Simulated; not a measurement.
Input file for the unnamed code:

Unnamed-code input:
```yaml
crystal:
  lattice:
    - [3.3158789876, 0.0, 0.0]
    - [-1.6579394938, 2.8716354391, 0.0]
    - [0.0, 0.0, 5.4847683034]
  atoms:
    - { symbol: Sb, position: [0.3333333333, 0.6666666667, 0.25] }
    - { symbol: Sb, position: [0.6666666667, 0.3333333333, 0.75] }
kpoints:
  mp_grid: { grid: [14, 14, 8] }
  band_path:
    path:
      - [[0.0, 0.0, 0.0], [0.5, 0.0, 0.0], [0.3333333333, 0.3333333333, 0.0], [0.0, 0.0, 0.0], [0.0, 0.0, 0.5], [0.5, 0.0, 0.5], [0.3333333333, 0.3333333333, 0.5], [0.0, 0.0, 0.5]]  # Γ-M-K-Γ-A-L-H-A
      - [[0.5, 0.0, 0.5], [0.5, 0.0, 0.0]]  # L-M
      - [[0.3333333333, 0.3333333333, 0.5], [0.3333333333, 0.3333333333, 0.0]]  # H-K
    npoints: 12
basis: { xc_grid: 2 }
hamiltonian:
  xc: pbesol
  pseudopotentials: { kind: paw }
scf:
  n_extra_bands: 8
  convergence: { dr2_threshold: 0.0000000001 }
  occupations: { method: gaussian, width: 0.05 }
checkpoint: { write: metal.run }
output:
  forces: true
  stress: true
  eigenvalues: true
  cutoff_correction: 700 eV
  dos:
    e_range: [-15.0, 12.0]
    de: 0.05
    nscf_kmesh: { grid: [22, 22, 12] }
    projected: { site_lists: { cell: [Sb] } }
```

Output (shortened):

```
Pseudopotentials: kind: paw
Pseudopotential: Sb, paw, valence charge 15
Functional definition: PBEsol
Crystal: 2 atoms, lattice volume = 52.226 Å³
Basis set: ecut = 420 eV, 1039 PW (Γ), exchange–correlation on 48×48×80 points (8 copies of the dense FFT grid, shifted against one another)
Bands: 23, of which v1, the nominal top of the filled ones, is band 15 counted from 1 (14 counted from 0)
Symmetry: 24 space group operations
Space group: P63/mmc (ITA 194), of the structure as read, at distance tolerance 3.7e-5 Å
k-points: 120 of 1568
PAW frozen core: Sb, regenerated for the run's functional, and the local potential with it
Initial wavefunctions: pseudopotential atomic-orbital guess
Eigensolver: davidson
Functional: x = pbesol(κ = 0.804, μ = 0.12345679012345678), c = pbesol(β = 0.046)
SCF iter   1: F=—  HF=-12815.714996 eV  |F-HF|=—  |Δ(HF+E_count)|=         —  Δρ=2.58e-3  dr2=1.75e-3  ethr=1.77e-3  ⟨swp⟩=6.9  Hψ=14470  notcnv=0  defer=23
all-band conjugate gradients solve this SCF's bands
preconditioner: auto → Kerker (q_TF=auto, 2.488 Å⁻¹)
SCF iter   2: F=—  HF=-12815.712849 eV  |F-HF|=—  |Δ(HF+E_count)|=   2.15e-3  Δρ=1.65e-3  dr2=7.79e-4  ethr=5.84e-6  ⟨swp⟩=2.1  Hψ=4379  notcnv=0  defer=106
SCF iter   3: F=—  HF=-12815.712757 eV  |F-HF|=—  |Δ(HF+E_count)|=   9.16e-5  Δρ=6.61e-4  dr2=1.11e-4  ethr=2.60e-6  ⟨swp⟩=2.0  Hψ=4213  notcnv=0  defer=106
SCF iter   4: F=—  HF=-12815.712662 eV  |F-HF|=—  |Δ(HF+E_count)|=   9.49e-5  Δρ=8.29e-5  dr2=3.90e-6  ethr=3.69e-7  ⟨swp⟩=2.0  Hψ=4213  notcnv=0  defer=106
SCF iter   5: F=—  HF=-12815.712662 eV  |F-HF|=—  |Δ(HF+E_count)|=   4.04e-7  Δρ=4.80e-5  dr2=1.11e-6  ethr=1.30e-8  ⟨swp⟩=1.0  Hψ=2428  notcnv=0  defer=106
SCF iter   6: F=—  HF=-12815.712662 eV  |F-HF|=—  |Δ(HF+E_count)|=   1.18e-7  Δρ=2.15e-5  dr2=1.72e-7  ethr=3.71e-9  ⟨swp⟩=2.0  Hψ=4008  notcnv=0  defer=106
SCF iter   7: F=—  HF=-12815.712661 eV  |F-HF|=—  |Δ(HF+E_count)|=   9.74e-8  Δρ=7.75e-6  dr2=2.07e-8  ethr=5.73e-10  ⟨swp⟩=2.7  Hψ=4688  notcnv=0  defer=106
SCF iter   8: F=—  HF=-12815.712661 eV  |F-HF|=—  |Δ(HF+E_count)|=   1.42e-8  Δρ=1.18e-6  dr2=4.80e-10  ethr=6.89e-11  ⟨swp⟩=2.0  Hψ=4209  notcnv=0  defer=106
SCF iter   9: F=-12815.712661 eV  HF=-12815.712661 eV  |F-HF|=1.27e-11  |Δ(HF+E_count)|=  3.02e-10  Δρ=6.18e-8  dr2=2.12e-12  ethr=1.00e-12  ⟨swp⟩=9.6  Hψ=13513  notcnv=0
SCF 1 converged in 9 iterations: F = -12815.712661 eV  dr2 = 2.12e-12
NSCF: frozen V_eff on 111 k-points
NSCF: frozen V_eff on 364 k-points
SCF converged after 9 iterations
Free energy (F): -12815.712661 eV
Harris-Foulkes:  -12815.712661 eV  (|F-HF|=1.27e-11)
Internal energy: -12815.710639 eV  (E = F + TS)
E sigma→0 (E₀):  -12815.711650 eV
Entropy (-TS):   -0.002023 eV (-1.011 meV/atom)
Estimated correction to a cutoff of 700 eV: -0.003197 eV
Fermi energy:    12.070837 eV
--- Per-component energies (eV) ---
  E_band       = -277.383055
  E_kinetic    = 414.931686
  E_local      = -2821.586306  (includes V_loc(G=0)·N_el)
  E_nonlocal   = 726.822462
  E_hartree    = 1290.716238
  E_xc         = -275.794403
  E_vxc        = -194.230065  (∫ρ·V_xc dr)
  E_paw        = -8997.449817  (= ΣΔE_a)
  E_vpaw       = -984.753386  (= ΣTr[D̂ρ^β])
  E_aug_tail   = -0.000003  (compensation charges beyond the density's cutoff)
  E_ewald      = -3154.014209
  E_core_change = 0.663714  (= ΣΔE_core)
  E_smearing   = -0.002023  (= −TS)
  E_closure    = 0.000000  (closes the sum)
  Σ components = -12815.712661   (vs F -12815.712661, Δ=0.00e0)
  [band-id]    e_kinetic+e_local+e_nonlocal+2·e_hartree+e_vxc+e_vpaw+e_augmentation_tail = -277.383137   (vs E_band -277.383055, Δ=-8.17e-5)
--- Forces (eV/Å), atoms counted from 1 ---
  atom   1  Sb     0.00000000     0.00000000     0.00000000
  atom   2  Sb     0.00000000     0.00000000     0.00000000
  max |Σ_I F_I| component: 4.63e-18 eV/Å
--- Stress (GPa, compression-positive) ---
       -0.001773       0.000000       0.000000
        0.000000      -0.001773       0.000000
        0.000000       0.000000      -0.005194
  P = ⅓ Tr σ = -0.0029 GPa (-0.029 kbar)
  The stress holds the Pulay correction. Without it, at fixed plane waves, as pw.x and ABINIT print it: P = -0.0451 GPa
  The stress includes an estimate of the error left by incomplete SCF convergence (largest component 0.0000 GPa).
--- Band table (eV; the first three rows and the last of 120) ---
  k-point 0: bands = ["-17.2179", "-17.2065", "-17.2032", "-17.2032", "-17.1986", "-17.1986", "-17.1837", "-17.1837", "-17.1315", "-17.1315", "-1.1577", "2.6580", "5.9865", "15.8890", "15.8890", "17.4465", "17.5277", "17.5277", "20.1789", "21.1954", "22.6182", "22.6182", "22.9099"]
  k-point 1: bands = ["-17.2174", "-17.2069", "-17.2051", "-17.2051", "-17.1995", "-17.1995", "-17.1797", "-17.1797", "-17.1327", "-17.1327", "-1.0795", "2.2767", "6.5265", "15.9475", "15.9475", "16.5910", "17.4697", "17.4697", "20.2342", "21.3634", "22.4293", "22.4293", "22.6682"]
  k-point 2: bands = ["-17.2160", "-17.2079", "-17.2077", "-17.2077", "-17.2019", "-17.2019", "-17.1710", "-17.1710", "-17.1365", "-17.1365", "-0.8456", "1.5198", "7.7573", "14.8471", "16.1170", "16.1170", "17.2966", "17.2966", "20.4003", "21.6407", "22.1467", "22.1515", "22.1515"]
  k-point 119: bands = ["-17.2149", "-17.2149", "-17.1826", "-17.1826", "-17.1686", "-17.1686", "-17.1498", "-17.1498", "-17.1287", "-17.1287", "4.1429", "4.1429", "7.5294", "7.5294", "8.9357", "8.9357", "14.9760", "14.9760", "19.4008", "19.4008", "20.2621", "20.2621", "24.8731"]
  band table: 23 of 23 bands, residual norms ≤ 1.0e-3 eV
```

Cost: roughly 40 core-seconds on shared cores.

Space group P6_3/mmc (hcp (Mg type)). The workflow started from an entry of the Crystallography Open Database (COD), which files this formula under 5 space groups. It is not the phase usual at ambient conditions (space group No. 166). The cell was relaxed with PBEsol under the symmetry of its start; whether a distortion lowers the energy is not shown. Scalar-relativistic: spin–orbit coupling is off unless named, which matters more the heavier the elements.

Potentials: the later of the program's two PAW sets.

The unnamed code is a plane-wave DFT program.
